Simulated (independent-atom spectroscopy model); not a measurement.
Model calculation of the specular X-ray reflectivity by Parratt recursion with Névot-Croce roughness and Henke factors; no beam divergence or background; θ is the grazing angle of incidence, not 2θ. Photon energy 8047.8 eV (λ = 1.5406 Å).

**Question.** A film of SnO₂ lies on Si (density 2.33 g/cm³, roughness 0.19 nm). What thickness, density and surface roughness give this curve?

(θ (°), log₁₀ R): (0.100, -0.02), (0.150, -0.04), (0.200, -0.06), (0.250, -0.12), (0.300, -0.22), (0.350, -0.38), (0.400, -0.64), (0.450, -1.04), (0.500, -1.64), (0.550, -2.58), (0.600, -2.59), (0.650, -2.21), (0.700, -2.12), (0.750, -2.19), (0.800, -2.40), (0.850, -2.75), (0.900, -3.35), (0.950, -4.92), (1.000, -3.85), (1.050, -3.36), (1.100, -3.20), (1.150, -3.21), (1.200, -3.33), (1.250, -3.58), (1.300, -4.00), (1.350, -4.70), (1.400, -4.85), (1.450, -4.33), (1.500, -4.09), (1.550, -4.01), (1.600, -4.05), (1.650, -4.19), (1.700, -4.42), (1.750, -4.71), (1.800, -4.93), (1.850, -4.89), (1.900, -4.76), (1.950, -4.67), (2.000, -4.66), (2.050, -4.72), (2.100, -4.83), (2.150, -4.97), (2.200, -5.10), (2.250, -5.17), (2.300, -5.17), (2.350, -5.15), (2.400, -5.15), (2.450, -5.17), (2.500, -5.23), (2.550, -5.30)

**Answer.** The curve was made with thickness 9.94 nm, density 6.62 g/cm³ and roughness 0.75 nm. In a fit the fringe spacing fixes the thickness, the fringe contrast, and the critical angle where the film's is the higher one, the density, and the decay at high angle the roughness. Three successive clear minima on this grid, from 1.4° to 2.3°, give λ/(2Δsin θ) ≈ 9.8 nm without a refraction correction.
